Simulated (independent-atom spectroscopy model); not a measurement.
# X-ray reflectivity of SiC / Al₂O₃

Simulated: specular X-ray reflectivity by Parratt recursion with Névot-Croce roughness and Henke factors; no beam divergence or background; θ is the grazing angle of incidence, not 2θ. Photon energy 8047.8 eV; layers from the top.

```
layer  density (g/cm³)  thickness (nm)  roughness of its top (nm)
  SiC             2.85            6.23                       0.44
Al₂O₃             3.95       substrate                        0.6
```

```
θ (°)  log₁₀ R
  0.1    -0.01
 0.15    -0.01
  0.2    -0.01
 0.25    -0.03
  0.3    -0.74
 0.35    -1.74
  0.4    -2.40
 0.45    -2.63
  0.5    -2.62
 0.55    -2.60
  0.6    -2.62
 0.65    -2.69
  0.7    -2.79
 0.75    -2.91
  0.8    -3.07
 0.85    -3.25
  0.9    -3.47
 0.95    -3.71
    1    -3.96
 1.05    -4.18
  1.1    -4.30
 1.15    -4.32
  1.2    -4.29
 1.25    -4.26
  1.3    -4.26
 1.35    -4.28
  1.4    -4.34
 1.45    -4.42
  1.5    -4.53
 1.55    -4.67
  1.6    -4.83
 1.65    -5.01
  1.7    -5.18
 1.75    -5.32
  1.8    -5.41
 1.85    -5.44
  1.9    -5.44
 1.95    -5.44
    2    -5.45
 2.05    -5.48
  2.1    -5.53
 2.15    -5.61
  2.2    -5.71
 2.25    -5.82
  2.3    -5.95
 2.35    -6.08
  2.4    -6.21
 2.45    -6.32
  2.5    -6.40
 2.55    -6.46
```

The reflectivity stays below one half from 0.3° on. Away from its ends the grid shows 2 minima deeper than 0.02 in log₁₀ R, and log₁₀ R is -6.5 at 2.55°.
